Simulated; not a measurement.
PtS:
```
CELL_PARAMETERS angstrom
      3.69727     0.00000     0.00000
     -1.84863     3.20193     0.00000
      0.00000     0.00000     5.46814
ATOMIC_POSITIONS crystal
  Pt 0.00000 0.00000 0.00000
  Pt 0.00000 0.00000 0.50000
  S  0.33333 0.66667 0.25000
  S  0.66667 0.33333 0.75000
```

Relaxed with the unnamed program at the PBEsol level (PAW). Indices refer to the conventional cell of P6_3/mmc, a = b = 3.6973 Å, c = 5.4681 Å, α = β = 90.00°, γ = 120.00°.

Task: Simulate the powder diffraction pattern (Cu Kα, λ = 1.54184 Å; lines above 1 %) up to 2θ = 90°.

Result: Simulated powder pattern, Cu Kα, λ = 1.54184 Å (kinematic, ideal powder, no thermal factors, no anomalous dispersion; the 30 strongest lines at most, above 1 %, up to 2θ = 90°):

```csv
2θ (°),d (Å),I/Imax (%),hkl
27.86,3.202,100,(1 0 -1 0)
32.40,2.763,3.6,(1 0 -1 1)
32.76,2.734,18,(0002)
43.53,2.079,86,(1 0 -1 2)
49.29,1.849,35,(1 1 -2 0)
57.57,1.601,14,(2 0 -2 0)
60.45,1.531,20,(1 1 -2 2)
67.84,1.382,24,(2 0 -2 2)
68.66,1.367,4.3,(0004)
75.64,1.257,13,(1 0 -1 4)
79.14,1.210,12,(2 1 -3 0)
88.31,1.107,25,(2 1 -3 2)
89.08,1.099,14,(1 1 -2 4)
```

The start of the workflow was typed in or built on a structure type; neither database checked (COD, Materials Project) lists it. COD files the formula under space group No. 131. Its standing as an ambient phase is unchecked. The cell was relaxed with PBEsol under the symmetry of its start; whether a distortion lowers the energy is not shown. The run is not spin-polarised. Scalar-relativistic: spin–orbit coupling is off unless named, which matters more the heavier the elements.

Potentials: the earlier of the program's two PAW sets. The files were generated under PBE; for other functionals the program regenerates the frozen cores, and for LDA and PBEsol the local potential too.
